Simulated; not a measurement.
**Computed properties of CaCd$_{2}$Sb$_{2}$**

CaCd$_{2}$Sb$_{2}$:
```
CELL_PARAMETERS angstrom
      4.68143     0.00000     0.00000
     -2.34071     4.05424     0.00000
      0.00000     0.00000     7.62558
ATOMIC_POSITIONS crystal
  Ca 0.00000 0.00000 0.00000
  Cd 0.33333 0.66667 0.63005
  Cd 0.66667 0.33333 0.36995
  Sb 0.33333 0.66667 0.23811
  Sb 0.66667 0.33333 0.76189
```

Space group P-3m1 (No. 164); conventional cell a = b = 4.6814 Å, c = 7.6256 Å, α = β = 90.00°, γ = 120.00°.

Method: r²SCAN (plane waves, PAW). Geometry: relaxed at this level of theory. Other levels are named where they apply.

**Cell and energy**

Volume per atom: 28.95 Å³
Density: 5.83 g/cm³
Formation energy from the elements (no fitted shifts): -0.59 eV/atom

**Electronic structure**

- Band gap: 0.52 eV (indirect)
- Valence-band maximum: at Γ
- Conduction-band minimum: on the Γ–A line, 36 % of the way from Γ (2 equivalent valleys)
- Smallest direct gap on the standard path: 0.60 eV
- Electron effective mass: 0.087, 0.087, 0.87 mₑ (principal values)
- Hole effective mass, band 1 of 2 at the edge: 0.38 along x, 0.51 along z (mₑ)
- Hole effective mass, band 2 of 2 at the edge: 0.067 along x, 0.51 along z (mₑ)
- Gap with spin–orbit coupling: 0.31 eV

**Mechanics**

- Bulk modulus (Birch–Murnaghan fit): 44.1 GPa
- Pressure derivative B′: 4.4

**Charges**

Bader charges: Ca +1.44, Cd +0.37, Sb -1.09 e

The first step of the workflow began from a Materials Project structure, measured or hypothetical; the Crystallography Open Database files this formula in space group No. 164, but the cells were not matched. Its standing as an ambient phase is unchecked. The cell was relaxed with r²SCAN under the symmetry of its start; its stability against distortions is not shown here. The references are the lowest solids computed at this level, not always the standard phases. Spin–orbit coupling is left out wherever it is not named.

Potentials: the later of the program's two PAW sets.
